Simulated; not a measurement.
An input:

Input:
```yaml
crystal:
  lattice:
    - [0.0, 2.2015872768, 2.2015872768]
    - [2.2015872768, 0.0, 2.2015872768]
    - [2.2015872768, 2.2015872768, 0.0]
  atoms:
    - { symbol: Al, position: [0.0, 0.0, 0.0] }
    - { symbol: N, position: [0.25, 0.25, 0.25] }
kpoints:
  mp_grid: { grid: [11, 11, 11] }
  band_path:
    path:
      - [[0.0, 0.0, 0.0], [0.5, 0.0, 0.5], [0.625, 0.25, 0.625]]  # Γ-X-U
      - [[0.375, 0.375, 0.75], [0.0, 0.0, 0.0], [0.5, 0.5, 0.5], [0.5, 0.25, 0.75], [0.5, 0.0, 0.5]]  # K-Γ-L-W-X
      - [VBM, CBM]
    npoints: 18
basis: { xc_grid: 2 }
hamiltonian:
  xc: pbe
  pseudopotentials: { kind: paw }
scf:
  n_extra_bands: 8
  convergence: { dr2_threshold: 0.0000000001 }
  occupations: { method: fixed }
checkpoint: { write: static.run }
output:
  forces: true
  stress: true
  eigenvalues: true
  cutoff_correction: 700 eV
  dos:
    e_range: [-15.0, 12.0]
    de: 0.05
    nscf_kmesh: { grid: [16, 16, 16] }
    projected: { site_lists: { cell: [Al, N] } }
```

### Question
How many symmetry operations and irreducible k-points will the run report?

### Answer
24 operations, 56 of 1331 k-points.

### Question
With a cutoff of 420 eV, how many plane waves at Γ?

### Answer
411.

It took around 6 core-seconds (rough) on shared server cores.

Space group F-43m (zinc blende). The PBE relaxation kept the symmetry of its start.

Potentials: the later of the program's two PAW sets.

The program is a plane-wave DFT code.
